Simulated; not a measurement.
## Computed frozen-phonon scan: RuP2 (space group Pnnm)

Starting cell, RuP2 (space group Pnnm):

```
CELL_PARAMETERS angstrom
     10.15369     0.00000     0.00000
      0.00000     5.83876     0.00000
      0.00000     0.00000     2.85013
ATOMIC_POSITIONS crystal
  P  0.16864 0.87187 0.50000
  P  0.66864 0.87187 0.50000
  P  0.33136 0.12813 0.50000
  P  0.83136 0.12813 0.50000
  P  0.41864 0.62813 0.00000
  P  0.91864 0.62813 0.00000
  P  0.08136 0.37187 0.00000
  P  0.58136 0.37187 0.00000
  Ru 0.25000 0.50000 0.50000
  Ru 0.75000 0.50000 0.50000
  Ru 0.00000 0.00000 0.00000
  Ru 0.50000 0.00000 0.00000
```

A phonon eigenvector at X = (0.5, 0.0, 0.0) is frozen into this cell: atom i moves by Q times the vector below, so Q is the largest atomic displacement, in Å. The cell is held. It is one choice among 2 degenerate patterns. (q is in reciprocal vectors of the primitive cell; the cell shown is doubled to hold the pattern.)

| atom | x | y | z |
|---|---|---|---|
| P1 | 0.000 | 0.480 | 0.000 |
| P2 | 0.000 | -0.480 | 0.000 |
| P3 | 0.590 | 0.157 | 0.000 |
| P4 | -0.590 | -0.157 | 0.000 |
| P5 | -0.781 | 0.624 | 0.000 |
| P6 | 0.781 | -0.624 | 0.000 |
| P7 | 0.512 | -0.772 | 0.000 |
| P8 | -0.512 | 0.772 | 0.000 |
| Ru9 | -0.008 | -0.181 | 0.000 |
| Ru10 | 0.008 | 0.181 | 0.000 |
| Ru11 | -0.018 | 0.398 | 0.000 |
| Ru12 | 0.018 | -0.398 | 0.000 |

All values below come from LDA (plane waves to 420 eV, PAW, scalar-relativistic). k mesh 4×6×12 (Γ-centred), Fermi-Dirac smearing 0.05 eV. Energies are smeared free energies. Stress and pressure are positive under compression. RuP2 is run without spin polarisation. RuP2 was relaxed with its symmetry unable to fall. The zero of ΔE is the undisplaced structure.

| Q (Å) | ΔE (meV/cell) | P (GPa) | −dE/dQ from forces (eV/Å) |
|---|---|---|---|
| -0.100 | 272.5 | 0.47 | 5.439 |
| -0.083 | 189.3 | 0.32 | 4.538 |
| -0.067 | 121.2 | 0.21 | 3.634 |
| -0.050 | 68.2 | 0.12 | 2.727 |
| -0.033 | 30.3 | 0.05 | 1.819 |
| -0.017 | 7.6 | 0.01 | 0.910 |
| 0.000 | 0.0 | 0.00 | 0.000 |
| 0.017 | 7.6 | 0.01 | -0.910 |
| 0.033 | 30.3 | 0.05 | -1.819 |
| 0.050 | 68.2 | 0.12 | -2.727 |
| 0.067 | 121.2 | 0.21 | -3.634 |
| 0.083 | 189.3 | 0.32 | -4.538 |
| 0.100 | 272.5 | 0.47 | -5.439 |

Summary:

| Property | Result |
|---|---|
| Energy at Q = 0.100 Å | 272.5 meV/cell |
| Space group of the distorted cell | Pm (No. 6), lowered from Pnnm |
| Symmetry of the curve | even: the same for both signs |
| Shape of the curve | a single well with its minimum at or next to zero displacement |
| Harmonic wavenumber from the curvature (finite differences) | 279 cm⁻¹ |
| Wavenumber by perturbation theory (DFPT, on another k mesh) | 279 cm⁻¹ |

(For displaced atoms, the force is minus the slope of the energy, and its curvature is a force constant, which sets phonon frequencies.)
